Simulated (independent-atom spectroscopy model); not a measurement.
Calculated thin-foil intensities (RBEB ionisation, xraylib yields and rates) for an ideal detector. Only a fixed set of main lines is modelled (Kα, Kβ; from Sc Lℓ, Lη, Lα, Lβ1-4,6,15, Lγ1-3; from Gd Mα and Mβ, which are rough), and Siegbahn partners within 80 eV are merged at their weighted mean. Lines under 0.5 % are left out. Conditions: 120 keV beam, spectrum up to 40 keV.

Q: Which composition gives this spectrum?

```tsv
energy (keV)	relative intensity
2.195	100.0
2.281	53.2
4.121	1.1
4.649	28.5
5.042	12.6
5.062	1.9
5.143	2.9
5.384	4.7
5.792	2.1
6.069	1.1
8.722	3.0
9.899	5.9
9.989	51.9
10.647	0.54
11.481	0.72
11.561	2.6
11.824	20.1
11.923	10.9
11.992	2.9
13.830	4.0
14.158	0.66
14.262	0.81
33.034	1.4
33.442	2.6
37.801	0.50
```

In this model the signal per atom, relative to the largest, is 1.00 for the peak at 2.195, 0.569 for the peak at 4.649.

A. LaHg₃
B. LaHg
C. LaHg₂
D. La₃Hg

A: C. Assignments: 2.195 Hg Mα1,2, 2.281 Hg Mβ, 4.121 La Lℓ, 4.649 La Lα1,2, 5.042 La Lβ1, 5.062 La Lβ4, 5.143 La Lβ3, 5.384 La Lβ2,15, 5.792 La Lγ1, 6.069 La Lγ2,3, 8.722 Hg Lℓ, 9.899 Hg Lα2, 9.989 Hg Lα1, 10.647 Hg Lη, 11.481 Hg Lβ6, 11.561 Hg Lβ4, 11.824 Hg Lβ1, 11.923 Hg Lβ2,15, 11.992 Hg Lβ3, 13.830 Hg Lγ1, 14.158 Hg Lγ2, 14.262 Hg Lγ3, 33.034 La Kα2, 33.442 La Kα1, 37.801 La Kβ1. Intensity over signal per atom gives Hg 100.0/1.00 ≈ 100, La 28.5/0.569 ≈ 50, in the ratio 2 : 1.
